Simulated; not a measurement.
**VN (rock salt): energy against volume**

VN (rock salt)

```xyz
2
Lattice="0.0000 2.0514 2.0514 2.0514 0.0000 2.0514 2.0514 2.0514 0.0000" Properties=species:S:1:pos:R:3 pbc="T T T"
N      0.0000     0.0000     0.0000
V      2.0514     2.0514     2.0514
```

Equation-of-state scan: isotropic scaling of the cell above, V₀ being its volume. Symmetry pins the atoms to their sites.

These are r2SCAN (plane waves to 500 eV, PAW, scalar-relativistic) values and carry that method's errors. k mesh 19×19×19 (Γ-centred), Fermi-Dirac smearing 0.05 eV. Energies are smeared free energies. Stress and pressure are positive under compression. The magnetic moment jumps within the scan, so the points may not all belong to one state, and nothing is fitted. Relaxed VN ends ferromagnetic. VN was relaxed with its symmetry unable to fall. The magnetic order is the one the run started from; other orders were not tried. ΔE is measured from the relaxed starting cell.

```json
[
 {"V (Å³/cell)": "15.54", "ΔE (kJ/mol of atoms)": "10.1", "moment (μB/cell)": "0.00", "P (GPa)": "43.2"},
 {"V (Å³/cell)": "15.83", "ΔE (kJ/mol of atoms)": "6.8", "moment (μB/cell)": "0.00", "P (GPa)": "34.2"},
 {"V (Å³/cell)": "16.12", "ΔE (kJ/mol of atoms)": "4.2", "moment (μB/cell)": "0.00", "P (GPa)": "25.9"},
 {"V (Å³/cell)": "16.40", "ΔE (kJ/mol of atoms)": "2.3", "moment (μB/cell)": "0.00", "P (GPa)": "18.3"},
 {"V (Å³/cell)": "16.69", "ΔE (kJ/mol of atoms)": "1.0", "moment (μB/cell)": "0.16", "P (GPa)": "11.6"},
 {"V (Å³/cell)": "16.98", "ΔE (kJ/mol of atoms)": "0.2", "moment (μB/cell)": "0.27", "P (GPa)": "5.5"},
 {"V (Å³/cell)": "17.27", "ΔE (kJ/mol of atoms)": "0.0", "moment (μB/cell)": "0.36", "P (GPa)": "0.0"},
 {"V (Å³/cell)": "17.55", "ΔE (kJ/mol of atoms)": "0.1", "moment (μB/cell)": "0.82", "P (GPa)": "-2.2"},
 {"V (Å³/cell)": "17.84", "ΔE (kJ/mol of atoms)": "0.4", "moment (μB/cell)": "1.05", "P (GPa)": "-4.6"},
 {"V (Å³/cell)": "18.13", "ΔE (kJ/mol of atoms)": "0.9", "moment (μB/cell)": "1.24", "P (GPa)": "-6.9"},
 {"V (Å³/cell)": "18.42", "ΔE (kJ/mol of atoms)": "1.6", "moment (μB/cell)": "1.33", "P (GPa)": "-9.8"},
 {"V (Å³/cell)": "18.71", "ΔE (kJ/mol of atoms)": "2.6", "moment (μB/cell)": "1.43", "P (GPa)": "-12.3"},
 {"V (Å³/cell)": "18.99", "ΔE (kJ/mol of atoms)": "3.7", "moment (μB/cell)": "1.50", "P (GPa)": "-15.1"}
]
```

Derived quantities:

```
Property                                       Value
--------------------------------------  ------------
Pressure at the smallest volume             43.2 GPa
Energy cost of the largest compression  105 meV/atom
Energy cost of the largest expansion     39 meV/atom
```

(A scan under strain: stresses follow from slopes of the energy per volume, elastic moduli from its curvatures.)
